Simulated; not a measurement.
Starting cell, BaF2 (space group Pnma):

```xyz
12
Lattice="6.5182 0.0000 0.0000 0.0000 3.9317 0.0000 0.0000 0.0000 7.7607" Properties=species:S:1:pos:R:3 pbc="T T T"
Ba     1.6288     2.9487     0.9154
Ba     4.8894     0.9829     6.8452
Ba     1.6303     0.9829     4.7957
Ba     4.8878     2.9487     2.9649
F      0.2154     0.9829     2.5572
F      6.3028     2.9487     5.2035
F      3.0437     2.9487     6.4375
F      3.4744     0.9829     1.3232
F      4.1816     0.9829     4.4083
F      2.3366     2.9487     3.3524
F      5.5957     2.9487     0.5279
F      0.9225     0.9829     7.2327
```

A phonon eigenvector at Γ is frozen into this cell: atom i moves by Q times the vector below, so Q is the largest atomic displacement, in Å. The cell is held.

| atom | x | y | z |
|---|---|---|---|
| Ba1 | -0.100 | 0.000 | 0.333 |
| Ba2 | -0.100 | 0.000 | 0.333 |
| Ba3 | -0.100 | 0.000 | -0.333 |
| Ba4 | -0.100 | 0.000 | -0.333 |
| F5 | 0.512 | 0.000 | -0.859 |
| F6 | 0.512 | 0.000 | -0.859 |
| F7 | 0.512 | 0.000 | 0.859 |
| F8 | 0.512 | 0.000 | 0.859 |
| F9 | 0.208 | 0.000 | 0.129 |
| F10 | 0.208 | 0.000 | 0.129 |
| F11 | 0.208 | 0.000 | -0.129 |
| F12 | 0.208 | 0.000 | -0.129 |

The numbers are results of LDA (plane waves to 420 eV, PAW, scalar-relativistic), not measurements. k mesh 4×7×4 (Γ-centred), Fermi-Dirac smearing 0.05 eV. Energies are smeared free energies. BaF2 was relaxed with its symmetry unable to fall. This structure of BaF2 comes from the Materials Project and wasn't matched to a measured cell, so whether it has been observed is unchecked; the measured ambient cells at hand have space group No. 225. The zero of ΔE is the undisplaced structure.

```
Q (Å)    ΔE (meV/cell)
-------  -------------
-0.2800          269.4
-0.2333          183.2
-0.1867          115.2
-0.1400           63.9
-0.0933       withheld
-0.0467            7.0
0.0000             0.0
0.0467             7.0
0.0933        withheld
0.1400            63.9
0.1867           115.2
0.2333           183.2
0.2800           269.4
```

Problem. Fit an even polynomial form (powers 2, 4) to the given rows and predict ΔE at Q = -0.0933.

Solution. Least squares on the 11 given rows: ΔE = (3202)·Q² + (2991)·Q⁴, in meV/cell with Q in Å; root-mean-square residual 0.03 meV/cell. At -0.0933 the fit gives 28.1 meV/cell; the calculation gives 28.1 meV/cell, the same to the digits shown. The quadratic term alone would give 27.9 meV/cell.

(For displaced atoms, the force is minus the slope of the energy, and its curvature is a force constant, which sets phonon frequencies.)
